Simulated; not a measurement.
With DFT-r²SCAN with PAW potentials, Mg in the dhcp (α-La type) structure (P6_3/mmc) relaxes to a = 3.193 Å, c = 10.252 Å. Mg on 2a has 12 nearest neighbours from 3.16 Å (cuboctahedral); Mg on 2c has 12 nearest neighbours from 3.16 Å (anticuboctahedral).

Electronic character: metallic (no gap).

The workflow started from a Materials Project entry (that database holds measured and hypothetical structures alike). Its sites differ from those of the usual phase in this space group: another stacking or structure type. The r²SCAN relaxation kept the symmetry of its start; its stability against distortions is not shown here. Axis ratios of metals converge slowly with the k-mesh, so a and c are less sure than the volume.

Potentials: the later of the program's two PAW sets.
